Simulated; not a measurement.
Polymorphs of Ge, each relaxed with plane-wave PAW PBEsol:

A: P6_3/mmc
a = b = 3.998 Å, c = 6.594 Å, α = β = 90.00°, γ = 120.00°

```tsv
atom	site	symmetry	x	y	z
Ge	4f	3m.	0.6667	0.3333	0.0629
```

B: P6_3/mmc
a = b = 4.0042 Å, c = 13.1452 Å, α = β = 90.00°, γ = 120.00°

```json
[
 {"atom": "Ge", "site": "4e", "symmetry": "3m.", "x": "0.0000", "y": "0.0000", "z": "0.0932"},
 {"atom": "Ge", "site": "4f", "symmetry": "3m.", "x": "0.3333", "y": "0.6667", "z": "0.1559"}
]
```

C: diamond (Fd-3m)
a = 5.675 Å, b = 5.675 Å, c = 5.675 Å, α = 90.00°, β = 90.00°, γ = 90.00°

| atom | site | symmetry | x | y | z |
|---|---|---|---|---|---|
| Ge | 8b | -43m | 0.5000 | 0.5000 | 0.5000 |

Put the candidates in order of energy per atom at 0 K, lowest first, for PBEsol.

C (+0 meV/atom), B (+7 meV/atom), A (+16 meV/atom)

Not the usual ambient phase: A; B. All cells were relaxed under the symmetry of their starts (and spin orders); stability against distortions was not tested throughout. Spin–orbit coupling is left out wherever it is not named.

Energies hold the estimated change up to a 700 eV cutoff; steps of a few meV lie near the error of the meshes.

Potentials: the earlier of the program's two PAW sets. The files were generated under PBE; for other functionals the program regenerates the frozen cores, and for LDA and PBEsol the local potential too.
